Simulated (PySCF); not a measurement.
A molecule has these computed properties:

| Property | Result |
|---|---|
| mean static polarisability (M06-2X/def2-TZVPD, PySCF; gas phase, geometry PBE0-D3(BJ)/def2-TZVPD) | 101 bohr³ |
| dipole moment (CAM-B3LYP/def2-TZVPD, PySCF; gas phase, geometry PBE0-D3(BJ)/def2-TZVPD) | 3.16 D |
| mean static polarisability (ωB97X/def2-TZVPD, PySCF; gas phase, geometry PBE0-D3(BJ)/def2-TZVPD) | 156 bohr³ |
| mean static polarisability (CAM-B3LYP/def2-TZVPD, PySCF; gas phase, geometry PBE0-D3(BJ)/def2-TZVPD) | 129 bohr³ |
| dipole moment (ωB97X/def2-TZVPD, PySCF; gas phase, geometry PBE0-D3(BJ)/def2-TZVPD) | 2.51 D |
| dipole moment (PBE/def2-TZVPD, PySCF; gas phase, geometry PBE0-D3(BJ)/def2-TZVPD) | 2.86 D |
| mean static polarisability (PBE/def2-TZVPD, PySCF; gas phase, geometry PBE0-D3(BJ)/def2-TZVPD) | 140 bohr³ |
| dipole moment (M06-2X/def2-TZVPD, PySCF; gas phase, geometry PBE0-D3(BJ)/def2-TZVPD) | 3.59 D |

Task: To which candidate do these values belong?
(A) CaO (SMILES [O]=[Ca])
(B) CaF2 cation (SMILES of the neutral [F][Ca][F], charge +1, multiplicity 2)
(C) CaF (SMILES [F][Ca], multiplicity 2)
(D) CaF2 (SMILES [F][Ca][F])

Result: C, CaF (SMILES [F][Ca], multiplicity 2). The others differ: CaF2 (SMILES [F][Ca][F]) has mean static polarisability 25.7 bohr³ (PBE/def2-TZVPD, PySCF; gas phase, geometry PBE0-D3(BJ)/def2-TZVP) and dipole moment 4.09 D (PBE/def2-TZVPD, PySCF; gas phase, geometry PBE0-D3(BJ)/def2-TZVP); CaF2 cation (SMILES of the neutral [F][Ca][F], charge +1, multiplicity 2) has mean static polarisability 21.5 bohr³ (PBE/def2-TZVPD, PySCF; gas phase, geometry TPSSh-D3(BJ)/def2-TZVP) and mean static polarisability 23.1 bohr³ (CAM-B3LYP/def2-TZVPD, PySCF; gas phase, geometry TPSSh-D3(BJ)/def2-TZVP); CaO (SMILES [O]=[Ca]) has dipole moment 7.92 D (PBE/def2-TZVPD, PySCF) and mean static polarisability 56.1 bohr³ (PBE/def2-TZVPD, PySCF).
